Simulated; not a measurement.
NaCuO2 (space group C2/m)

```
NaCuO2
1.0
    3.19414    -1.36463     0.00000
    3.19414     1.36463     0.00000
   -3.10738     0.00000     5.22237
Na Cu O
1 1 2
Direct
  0.00000   0.00000   0.50000
  0.00000   0.00000   0.00000
  0.56812   0.56812   0.22702
  0.43188   0.43188   0.77298
```

The slice is a (-1 0 1) plane (indices of the conventional cell) through the point (0.000, 0.000, 0.000) (fractional), spanned by u = [1 -1 0] and v = [111] in vectors of this cell: u (2.73 Å) and v (6.17 Å, at 90° to u). It covers one period; positions are fractions (u, v).

Method: r2SCAN (plane waves to 500 eV, PAW, scalar-relativistic). k mesh 13×13×7. Near the nuclei the fields are pseudised (PAW); where an atom keeps semicore shells as valence, they peak there. NaCuO2 is run without spin polarisation and with no Hubbard U. NaCuO2 was relaxed with its symmetry unable to fall.

### Question
Predict the map of the electron localisation function (ELF) on the slice.

### Answer
```
v \ u  0.00  0.11  0.22  0.33  0.44  0.56  0.67  0.78  0.89
-----  ----  ----  ----  ----  ----  ----  ----  ----  ----
0.90   0.28  0.20  0.14  0.27  0.50  0.50  0.27  0.14  0.20
0.80   0.10  0.11  0.24  0.53  0.68  0.68  0.53  0.24  0.11
0.70   0.02  0.03  0.05  0.07  0.07  0.07  0.07  0.05  0.03
0.60   0.01  0.01  0.06  0.43  0.59  0.59  0.43  0.06  0.01
0.50   0.01  0.02  0.47  0.59     x     x  0.59  0.47  0.02
0.40   0.01  0.01  0.06  0.43  0.59  0.59  0.43  0.06  0.01
0.30   0.02  0.03  0.05  0.07  0.07  0.07  0.07  0.05  0.03
0.20   0.10  0.11  0.24  0.53  0.68  0.68  0.53  0.24  0.11
0.10   0.28  0.20  0.14  0.27  0.50  0.50  0.27  0.14  0.20
0.00      x     x  0.27  0.11  0.10  0.10  0.11  0.27     x
```

Values: electron localisation function (ELF). Points within 0.4 Å of a nucleus are blanked (x), as the pseudised field means little there.
